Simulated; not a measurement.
Input:

Al$_{2}$ZnTe$_{4}$:
```cif
data_Al4Te8Zn2
_chemical_formula_sum 'Al4 Zn2 Te8'
_space_group_name_H-M_alt 'I-4'
_space_group_IT_number 82
_space_group_name_Hall 'I -4'
_cell_length_a 6.04279
_cell_length_b 6.04279
_cell_length_c 11.90435
_cell_angle_alpha 90.000
_cell_angle_beta 90.000
_cell_angle_gamma 90.000
loop_
_atom_site_label
_atom_site_type_symbol
_atom_site_symmetry_multiplicity
_atom_site_Wyckoff_symbol
_atom_site_fract_x
_atom_site_fract_y
_atom_site_fract_z
_atom_site_occupancy
Al1 Al 2 d 0.50000 0.00000 0.25000 1
Al2 Al 2 b 0.00000 0.00000 0.50000 1
Zn1 Zn 2 a 0.00000 0.00000 0.00000 1
Te1 Te 8 g 0.24117 0.26291 0.13178 1
```
(The calculation used a cell of 7 atoms; values per cell refer to that cell.)

This is the r²SCAN-relaxed structure.

### Question
All from the unnamed program at the r²SCAN level (PAW), unless another level is named. Estimate the smallest direct gap on the standard path.

### Answer
2.18 eV.

### Question
Give the electron effective mass.

### Answer
0.23, 0.46, 0.46 mₑ (principal values).

### Question
What about the conduction-band minimum?

### Answer
at M.

The workflow started from a Materials Project entry (that database holds measured and hypothetical structures alike); the Crystallography Open Database files this formula in space group No. 82, but the cells were not matched. Its standing as an ambient phase is unchecked. The cell was relaxed with r²SCAN under the symmetry of its start; its stability against distortions is not shown here. Scalar-relativistic: spin–orbit coupling is off unless named, which matters more the heavier the elements.

Potentials: the later of the program's two PAW sets.
